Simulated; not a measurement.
## Computed properties of CaZn2As2

CaZn$_{2}$As$_{2}$:
```
CELL_PARAMETERS angstrom
      4.11954     0.00000     0.00000
     -2.05977     3.56762     0.00000
      0.00000     0.00000     6.90570
ATOMIC_POSITIONS crystal
  Ca 0.00000 0.00000 0.00000
  Zn 0.33333 0.66667 0.63081
  Zn 0.66667 0.33333 0.36919
  As 0.33333 0.66667 0.25731
  As 0.66667 0.33333 0.74269
```

Space group P-3m1 (No. 164); conventional cell a = b = 4.1195 Å, c = 6.9057 Å, α = β = 90.00°, γ = 120.00°.

Method: plane-wave PAW PBEsol. Geometry: relaxed at this level of theory. Other levels are named where they apply.

**Cell and energy**

```
Property                                                       Value
-----------------------------------------------------  -------------
Volume per atom                                             20.30 Å³
Density                                                   5.25 g/cm³
Formation energy from the elements (no fitted shifts)  -654 meV/atom
```

**Electronic structure**

```
Quantity                                                                                                 Result
------------------------------------------------  -------------------------------------------------------------
Band gap                                                                  0.45 eV (smallest direct gap 0.45 eV)
Valence-band maximum                                                                                       at Γ
Conduction-band minimum                           on the Γ–A line, 4 % of the way from Γ (2 equivalent valleys)
Electron effective mass                                                    0.13, 0.13, 13 mₑ (principal values)
Electron effective mass with spin–orbit coupling                          0.12, 0.12, 5.8 mₑ (principal values)
Hole effective mass, band 1 of 2 at the edge                                    0.39 along x, 0.50 along z (mₑ)
Hole effective mass, band 2 of 2 at the edge                                   0.060 along x, 0.50 along z (mₑ)
Hole effective mass with spin–orbit coupling                           0.095, 0.095, 0.49 mₑ (principal values)
HSE06 gap on the PBEsol cell                                                                            1.30 eV
Gap with spin–orbit coupling                                                                            0.35 eV
```

**Mechanics**

```
Item                                   Value
----------------------------------  --------
Bulk modulus (Birch–Murnaghan fit)  64.1 GPa
Pressure derivative B′                   4.3
```

**Dielectric response**

```
Item                                                               Value
----------------------------------------  ------------------------------
Electronic dielectric constant ε∞ (DFPT)       13.5 (xx = yy), 12.6 (zz)
Born charges (a third of the trace)       Ca +2.71, Zn +1.85, As -3.21 e
```

**Charges**

```
Item                                   Result
-------------  ------------------------------
Bader charges  Ca +1.36, Zn +0.46, As -1.14 e
```

The workflow started from a Materials Project entry (that database holds measured and hypothetical structures alike); the Crystallography Open Database files this formula in space group No. 164, but the cells were not matched. Its standing as an ambient phase is unchecked. The cell was relaxed with PBEsol under the symmetry of its start; whether a distortion lowers the energy is not shown. The references are the lowest solids computed at this level, not always the standard phases. Spin–orbit coupling is left out wherever it is not named.

Potentials: the later of the program's two PAW sets.
